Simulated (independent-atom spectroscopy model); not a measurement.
## Ion backscattering of Cr₂GaC

Material: Cr₂GaC, density 7.092 g/cm³ (from a DFT-relaxed cell). Calculated for a thin film: kinematic factor at the mean atomic weight, Rutherford cross section in the laboratory frame with L'Ecuyer screening, area = atoms × cross section. Energy loss, isotope splitting and nuclear resonances are left out, resolution is ideal, and atoms about as light as the ion give no peak.

Conditions: 0.2 MeV ¹H ions, scattering angle 120°.

```
energy (keV)  assignment  relative intensity  kinematic factor  cross section (b/sr)
       155.4           C                 3.1            0.7770                  2.05
       188.7          Cr               100.0            0.9435                  32.6
       191.5          Ga                82.8            0.9576                  54.0
```

Q: How do the shares of the listed intensity compare with the atomic fractions?

A: Cr: 53.8 % of the intensity, 50.0 % of the atoms; Ga: 44.5 % of the intensity, 25.0 % of the atoms; C: 1.7 % of the intensity, 25.0 % of the atoms. The Rutherford cross section grows roughly as Z².
